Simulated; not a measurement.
### Question
Each is relaxed and computed with r²SCAN in a plane-wave PAW code. Which is the only metal?
A) SiO2, P6_422 (Si on 3c, O on 6j)
B) AlN, NiAs type
C) MgAlF5, Immm (Pearson symbol oI14)
D) Lu2AlSi2, Immm (Lu on 4j, Al on 2a, Si on 4h)

### Answer
D, Lu2AlSi2, Immm (Lu on 4j, Al on 2a, Si on 4h). Lu2AlSi2: metal; MgAlF5: gap 7.92 eV (direct); SiO2: gap 6.29 eV (indirect); AlN: gap 5.69 eV (indirect). Not the usual ambient phase: SiO2, P6_422 (Si on 3c, O on 6j); AlN, NiAs type. Standing as an ambient phase not checked: Lu2AlSi2, Immm (Lu on 4j, Al on 2a, Si on 4h); MgAlF5, Immm (Pearson symbol oI14). All cells were relaxed under the symmetry of their starts (and spin orders); stability against distortions was not tested throughout. Spin–orbit coupling is left out wherever it is not named.

Potentials: the later of the program's two PAW sets.
